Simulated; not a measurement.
Relaxed candidate structures of AlFe:

**A**
```xyz
8
Lattice="6.2343 0.0000 0.0000 0.0000 6.2343 0.0000 0.0000 0.0000 4.9385" Properties=species:S:1:pos:R:3 pbc="T T T"
Al     3.1171     3.1171     3.7039
Al     3.1171     3.1171     1.2346
Al     3.1171     0.0000     0.0000
Al     0.0000     3.1171     2.4693
Fe     5.1807     3.1171     0.0000
Fe     1.0536     3.1171     0.0000
Fe     3.1171     1.0536     2.4693
Fe     3.1171     5.1807     2.4693
```
Spin order: ferromagnetic.

**B**
```xyz
4
Lattice="1.3182 -4.8476 0.0000 1.3182 4.8476 0.0000 0.0000 0.0000 4.0568" Properties=species:S:1:pos:R:3 pbc="T T T"
Fe     1.3182    -0.6333     3.0426
Fe     1.3182     0.6333     1.0142
Al     1.3182    -3.2175     3.0426
Al     1.3182     3.2175     1.0142
```
Spin order: ferromagnetic.

**C**
```
AlFe
1.0
    2.87474     0.00000     0.00000
    0.00000     2.87474     0.00000
    0.00000     0.00000     2.87474
Al Fe
1 1
Cartesian
  0.00000   0.00000   0.00000
  1.43737   1.43737   1.43737
```
Spin order: ferromagnetic.

**D**
```
AlFe
1.0
    6.12004     0.00000     0.00000
    0.00000     2.65968     0.00000
    0.00000     0.00000     6.62907
Al Fe
4 4
Direct
  0.01948   0.25000   0.17991
  0.51948   0.25000   0.32009
  0.98052   0.75000   0.82009
  0.48052   0.75000   0.67991
  0.15936   0.25000   0.54375
  0.65936   0.25000   0.95625
  0.84064   0.75000   0.45625
  0.34064   0.75000   0.04375
```
Spin order: ferromagnetic.

Problem. Order them by energy per atom (lowest first) at the level PBE (plane waves to 420 eV, PAW, scalar-relativistic).

Solution. C (reference, the lowest of the structures calculated here), B (+0.16 eV/atom), D (+0.32 eV/atom), A (+1.31 eV/atom)

1 run with a doubtful electronic state, a coarser numerical grid, an end not at rest or a source that can't be used is left out. Each run could gain symmetry but not lose that of its start, so entries can be saddle points. From databases, or of a type measured for this composition: Pm-3m, cP2, CsCl type (ferromagnetic in PBE, whereas experiments on well-ordered FeAl find no ferromagnetic order); the others are generated cells (placed on structure types, drawn at random, substituted or restacked) that were not matched to a known phase here. Each structure is listed in the lowest spin state found for it. Energies are at zero temperature and pressure, without zero-point motion. Spin states reached: ferromagnetic; spin orders were not searched systematically.
